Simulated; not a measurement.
ZrSnTe in space group P4/nmm (No. 129; Zr on 2c, Sn on 2a, Te on 2c), plane-wave PAW PBE, all energies at zero smearing, with the estimated change up to a 700 eV cutoff added, with one set of potentials and settings (totals compare only within such a set). Cell of 6 atoms (2 Zr, 2 Sn, 2 Te): -34380.506 eV.

```csv
element,reference phase,E (eV/atom)
Zr,"P6_3/mmc, 2 atoms in the cell",-4183.8611
Sn,"Fd-3m, 2 atoms in the cell",-6024.2887
Te,"P3_221, 3 atoms in the cell",-6980.0553
```

Formation energy per atom, worked out: (-34380.506 − 2×(-4183.8611) − 2×(-6024.2887) − 2×(-6980.0553))/6 = -0.683 eV/atom (-66 kJ per mol of atoms), at 0 K, without zero-point energy or fitted corrections.

The first step of the workflow began from a Materials Project structure, measured or hypothetical; the Crystallography Open Database copy checked does not list it. Whether it is the stable phase at ambient conditions was not checked. Symmetry was held in the PBE relaxation; whether a distortion lowers the energy is not shown. No spin polarisation was allowed. The references are the lowest solids computed at this level, not always the standard phases. Scalar-relativistic: spin–orbit coupling is off unless named, which matters more the heavier the elements.

Potentials: the earlier of the program's two PAW sets.
